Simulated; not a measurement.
CmPb in the CsCl-type structure

Computed with an electronic-structure code (plane waves, PAW, 500 eV cutoff): r²SCAN, scalar-relativistic, collinear spin, 10×10×10 k-mesh, Gaussian smearing of 0.05 eV; PAW files: the program's generated set soft_2.

```
Cm Pb
1.0
     3.89340    0.00000    0.00000
     0.00000    3.89340    0.00000
     0.00000    0.00000    3.89340
Cm Pb
1 1
Direct
  0.00000 0.00000 0.00000
  0.50000 0.50000 0.50000
```

The start was a prototype's sites filled with these elements, not a measured cell.

The geometry is fixed. Moments are started on Cm in several ways. q is the propagation vector of an order in a doubled cell, in units of this cell's reciprocal vectors; doubled cells take an equivalent mesh or are counted from a ferromagnetic run in the same cell, unless said otherwise. Energies count from the first row, the state in which the cell was relaxed.

The starts:
- ferromagnetic
- no spin polarisation
- antiparallel, q = (0, 0, 1/2)
- antiparallel, q = (0, 1/2, 1/2)
- antiparallel, q = (1/2, 1/2, 1/2)

Question: Which start ends lowest?

Answer: Lowest: antiparallel, q = (0, 0, 1/2).

```json
{"start": "ferromagnetic", "largest typed moment (μB)": "7.84", "ΔE (meV/atom)": "0.0", "gap on the mesh (eV)": "metal", "P (GPa)": "0.0", "final spin moments (μB)": "Cm 7.12; Pb -0.09"}
{"start": "no spin polarisation", "largest typed moment (μB)": "0.00", "ΔE (meV/atom)": "2580.7", "gap on the mesh (eV)": "metal", "P (GPa)": "-1.7", "final spin moments (μB)": "none"}
{"start": "antiparallel, q = (0, 0, 1/2)", "largest typed moment (μB)": "7.00", "ΔE (meV/atom)": "-11.6", "gap on the mesh (eV)": "metal", "P (GPa)": "0.1", "final spin moments (μB)": "Cm 7.16, -7.16"}
{"start": "antiparallel, q = (0, 1/2, 1/2)", "largest typed moment (μB)": "7.00", "ΔE (meV/atom)": "34.2", "gap on the mesh (eV)": "metal", "P (GPa)": "0.5", "final spin moments (μB)": "Cm 7.04, -7.04"}
{"start": "antiparallel, q = (1/2, 1/2, 1/2)", "largest typed moment (μB)": "7.00", "ΔE (meV/atom)": "34.2", "gap on the mesh (eV)": "metal", "P (GPa)": "0.5", "final spin moments (μB)": "Cm 7.02, -7.02"}
```

The program noted a lower state or an instability beside: antiparallel, q = (0, 1/2, 1/2); antiparallel, q = (1/2, 1/2, 1/2). The lower rows of the table may be what it saw.

The cell was relaxed in the state of the first row, and its shape doesn't suit: antiparallel, q = (0, 1/2, 1/2) (uneven stress of 1.3 GPa).

The row without spin polarisation prices the pairing of the open shell's electrons, not a magnetic ordering energy.

Only orders that fit these small cells were tried, so the real crystal's order may be another.

Without a U the 5f levels of Cm lie too near the Fermi level, so their share of the states there, and what hangs on it, is overstated. Spin–orbit coupling, which matters for such heavy elements, is left out. The run wasn't fully tested for a lower electronic state. Site moments are of spin, integrated over atomic spheres.

Timing: 6 of the runs behind this (r2SCAN single point; inputs of 2 to 4 atoms) took 43 s to 2.6 min of wall time each (median 89 s), on 2 threads (processor not recorded). Launch command: `dft run input.yaml --threads 2 --pin off --max-ram 2662MiB --backend cpu --events-out ev --progress --plain --runs-dir out`. The program was a development build.
